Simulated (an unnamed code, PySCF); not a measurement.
### Question
Name substances whose values fall in all of these windows: highest occupied level -8.2 to -5.9 eV (r2SCAN/def2-TZVPD, PySCF); atomisation energy De 240 to 320 kcal/mol (CCSD(T)/CBS(def2-TZVPPD,def2-QZVPPD), the unnamed code).

### Answer
This is not unique; one that fits is 

| substance | highest occupied level | atomisation energy De | conditions |
|---|---|---|---|
| HBeBrS (SMILES [SH][Be][Br]) | -6.99 eV | 270.8 kcal/mol | gas phase, geometry PBE0-D3(BJ)/def2-TZVP; geometry B3LYP-D3(BJ)/def2-TZVP (unnamed code). Frozen core, no spin-orbit coupling |
| H2S2 (SMILES SS) | -6.61 eV | 242.3 kcal/mol | gas phase, geometry PBE0-D3(BJ)/def2-TZVP; geometry B3LYP-D3(BJ)/def2-TZVP (unnamed code). Frozen core, no spin-orbit coupling |
| F2Sn (SMILES [F][Sn][F]) | -7.88 eV | 244.4 kcal/mol | gas phase, geometry TPSSh-D3(BJ)/def2-TZVP; geometry B3LYP-D3(BJ)/def2-TZVP (unnamed code). Frozen core, no spin-orbit coupling |

Stability and synthesis are not judged here.
